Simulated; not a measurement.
Band structure of ThGa2

```
CELL_PARAMETERS angstrom
4.23493 0.00000 0.00000
-2.11746 3.66755 0.00000
0.00000 0.00000 4.28623
ATOMIC_POSITIONS crystal
Th 0.00000 0.00000 0.00000
Ga 0.33333 0.66667 0.50000
Ga 0.66667 0.33333 0.50000
```

Atom numbers follow the list: Th1, Ga2, Ga3.

The cell is the one relaxed in the Materials Project (mp-11419), not relaxed further here; entries there can be hypothetical.

Spin–orbit coupling is left out, though it moves levels of the heavy atoms by tenths of an eV or more.

Theory: DFT, LDA, all-electron LAPW, scalar-relativistic.

Settings: a Γ-centred 11×11×10 k mesh, Fermi–Dirac smearing of 0.08 eV, basis error target 0.5 meV/atom, no spin polarisation.

Points in fractions of the reciprocal vectors of this cell: Γ (0, 0, 0), M (0.5, 0, 0), K (0.333, 0.333, 0), A (0, 0, 0.5), L (0.5, 0, 0.5), H (0.333, 0.333, 0.5). The path joins them by straight lines in the order Γ–M–K–Γ–A–L–H–A–L; legs that retrace an earlier one aren't tabulated. Energies are in eV from the Fermi level.

Question: List the levels at A between -20 and 2 eV.

Answer: -18.25, -17.57 (×2), -15.01, -14.98 (×2), -14.94 (×2), -14.81 (×2), -14.63 (×2), -14.59, -8.40, -4.71, -0.63 (×2), 0.14 (×2), 0.70, 0.95 (×2), 1.29, 1.41.

Question: List the levels at M between -20 and 2 eV.

Answer: -18.10, -17.78, -17.70, -15.19, -15.15, -14.98, -14.97, -14.81, -14.73, -14.68, -14.63, -14.57, -14.54, -7.08, -6.91, -1.71, -1.65, -1.62, 0.64, 1.28, 1.55, 1.99.

Question: List the levels at K between -20 and 2 eV.

Answer: -17.94 (×2), -17.78, -15.27, -15.03 (×2), -14.90, -14.81 (×2), -14.65 (×2), -14.62, -14.46, -6.46 (×2), -4.54, -0.86 (×2), 0.69 (×2), 1.03.

Question: What is the band gap?

Answer: none: bands cross the Fermi level, a metal.

Cost: a run of the calculation behind this (3 atoms in its input) took 2.6 min (wall time) on one thread (processor not recorded). The program was a development build.
